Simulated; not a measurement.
Consider the following.

C:
Space group Fd-3m, origin choice 1 (No. 227); a = b = c = 7.490 Å, α = β = γ = 90.00°

```csv
atom,site,symmetry,x,y,z
C,32e,.3m,0.0705,0.0705,0.0705
```
(The calculation used a cell of 8 atoms; values per cell refer to that cell.)

This is the PBEsol-relaxed structure.

Question: All from plane-wave PAW PBEsol, unless another level is named. Estimate the hole effective mass, band 2 of 2 at the edge.

Answer: 0.17 along [100], 0.20 along [110], 0.25 along [111] (mₑ).

Question: What about the band gap?

Answer: 2.25 eV (direct).

Question: Next, the HSE06 gap on the PBEsol cell?

Answer: 3.20 eV.

Question: Give the electron effective mass, band 2 of 3 at the edge.

Answer: 0.98 along [100], 0.59 along [110], 0.23 along [111] (mₑ).

The start of the workflow was typed in or built on a structure type. Its sites differ from those of the usual phase in this space group: another stacking or structure type. The cell was relaxed with PBEsol under the symmetry of its start; whether a distortion lowers the energy is not shown.

Potentials: the earlier of the program's two PAW sets. The files were generated under PBE; for other functionals the program regenerates the frozen cores, and for LDA and PBEsol the local potential too.
